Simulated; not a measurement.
SiW (CsCl type, Pm-3m), a = b = c = 3.0309 Å, α = β = γ = 90.00°.

Relaxed with PBEsol.

### Question
Decompose the optical modes at the zone centre into irreducible representations, and say which are infrared and Raman allowed.

### Answer
Point group m-3m: Γ_opt = T1u. Infrared: T1u. Raman: none.

### Question
Assign frequencies (DFPT, DFT-PBEsol with PAW potentials).

### Answer
T1u 284 cm⁻¹.

The cell is a constructed one: a structure type filled with these elements; neither database checked (COD, Materials Project) lists it. Whether it is the stable phase at ambient conditions was not checked. The cell was relaxed with PBEsol under the symmetry of its start; of distortions, only those at the zone centre were tested. No spin polarisation was allowed. As this level gives no gap, phonon frequencies hold no LO–TO term and depend on the k-mesh and smearing (Fermi–Dirac, 0.1 eV here). Spin–orbit coupling is left out wherever it is not named.

Potentials: the earlier of the program's two PAW sets. The files were generated under PBE; for other functionals the program regenerates the frozen cores, and for LDA and PBEsol the local potential too.
